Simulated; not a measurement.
The relaxed structure here is a generated cell of Sn: the first start was made by placing the elements on the sites of a structure type, and the end was not matched to a known phase here, so it may be hypothetical. Known forms of Sn include space group No. 141, 227.

One stationary structure of Sn. Space group I4/mmm (No. 139), AFLOW prototype A_tI8_139_h (as in C). Computed with PBEsol (plane waves to 420 eV, PAW, scalar-relativistic).

Space group I4/mmm (No. 139); a = 7.9967 Å, b = 7.9967 Å, c = 4.6298 Å, α = 90.00°, β = 90.00°, γ = 90.00°

```json
[
 {"atom": "Sn", "site": "8h", "symmetry": "m.2m", "x": "0.1785", "y": "0.1785", "z": "0.0000"}
]
```
(The calculation used a cell of 4 atoms; values per cell refer to that cell.)

```json
{
 "volume_per_atom": "37.01 Å³",
 "band_gap": "zero (metallic)",
 "Density of states at the Fermi level": "about 0.081 states/eV/atom (0.05 eV Fermi–Dirac broadening, 12×12×12 k-mesh)",
 "shortest_distances": "Sn–Sn 2.82 Å",
 "k-mesh": "12×12×12"
}
```

Band energies at high-symmetry points (eV from the Fermi level; labels of this space group; no spin-orbit coupling), from −5 eV up to 1.9 eV:

```json
[
 {"point": "Γ", "energies": "-2.67 -1.11 -1.11 -0.32 0.42 0.42 1.62"},
 {"point": "X", "energies": "-2.09 -1.52 -1.39 -1.17 0.55 1.57 1.64"},
 {"point": "M", "energies": "-3.62 -2.32 -0.85 0.02 0.09 0.09 0.19"},
 {"point": "Z", "energies": "-4.13 -3.98 -2.94 -1.10 -1.10"},
 {"point": "Z0", "energies": "-4.13 -3.98 -2.94 -1.10 -1.10"},
 {"point": "P", "energies": "-2.63 -1.62 -1.62 -1.56 -0.22 1.23 1.23"},
 {"point": "N", "energies": "-3.25 -2.64 -1.80 -1.13 0.91 1.39"}
]
```

No spin polarisation in the result.

The run could not lose the symmetry of its start: the end is stationary, and may be a saddle point rather than a minimum.
